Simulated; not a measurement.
In PBE in a plane-wave PAW code, GeTe in the rock salt structure (Fm-3m) relaxes to a = 6.015 Å. Ge has 6 nearest neighbours from 3.01 Å (octahedral); Te has 6 nearest neighbours from 3.01 Å (octahedral). Its formation energy from the elements is -0.072 eV/atom, with no fitted shifts.

The Kohn–Sham gap is 0.38 eV (direct). The valence maximum lies at L and the conduction minimum at L (4 equivalent valleys). The hole mass is 0.023, 0.023, 0.36 mₑ (principal values).

An equation-of-state fit gives a bulk modulus of 49.0 GPa.

This is a known high-temperature phase of the composition, computed here at zero pressure and temperature. The PBE relaxation kept the symmetry of its start; whether a distortion lowers the energy is not shown. The references are the lowest solids computed at this level, not always the standard phases. Scalar-relativistic: spin–orbit coupling is off unless named, which matters more the heavier the elements.

Potentials: the later of the program's two PAW sets.
